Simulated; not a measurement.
Hf (bcc (W type)), relaxed with LDA (plane waves, PAW): a = b = c = 3.4413 Å, α = β = γ = 90.00°.

```
Item                  Value
--------------------  -----
B₀ by P(V) fit (GPa)    112
```

The same phase is relaxed and computed with r²SCAN in the same code. What are the cell and these values now?

a = b = c = 3.538 Å, α = β = γ = 90.00°.

- B₀ by P(V) fit (GPa): 100

Not the usual ambient phase: Hf, bcc (W type). Unstable at this level: Hf, bcc (W type) with LDA; Hf, bcc (W type) with r²SCAN. All cells were relaxed under the symmetry of their starts (and spin orders); stability against distortions was not tested throughout. Named crystals with no word on spin ran without spin polarisation. Scalar-relativistic: spin–orbit coupling is off unless named, which matters more the heavier the elements.

Potentials: the earlier of the program's two PAW sets. The files were generated under PBE; for other functionals the program regenerates the frozen cores, and for LDA and PBEsol the local potential too.

The program is a plane-wave DFT code.
